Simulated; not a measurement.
NbC:
```xyz
2
Lattice="0.0000 2.2408 2.2408 2.2408 0.0000 2.2408 2.2408 2.2408 0.0000" Properties=species:S:1:pos:R:3 pbc="T T T"
Nb     0.0000     0.0000     0.0000
C      2.2408     2.2408     2.2408
```

Relaxed with r²SCAN. Special points in fractions of this cell's reciprocal vectors: Γ (0.000, 0.000, 0.000); X (0.500, 0.000, 0.500); U (0.625, 0.250, 0.625); K (0.375, 0.375, 0.750); L (0.500, 0.500, 0.500); W (0.500, 0.250, 0.750).

Problem. List the band energies nearest the Fermi level at these points for r²SCAN with spin–orbit coupling (plane waves, PAW).

Solution. In eV from the Fermi level; about four levels below and three above (degenerate sets whole), none deeper than 8.9 eV; points with the same levels are listed once.

```csv
k,below,above
Γ,-0.36 -0.36 -0.36 -0.36,0.29 0.29 0.29 0.29
X,-1.60 -1.60 -1.46 -1.46,1.94 1.94 3.22 3.22
U,-3.79 -3.79 -0.35 -0.35,2.52 2.52 3.49 3.49
L,-5.47 -5.47 -5.44 -5.44,2.17 2.17 2.17 2.17
W,-4.71 -4.71 -4.56 -4.56,1.54 1.54 1.55 1.55
```

Space group Fm-3m (rock salt). The r²SCAN relaxation kept the symmetry of its start; of distortions, only those at the zone centre were tested. The run is not spin-polarised.

Potentials: the later of the program's two PAW sets.
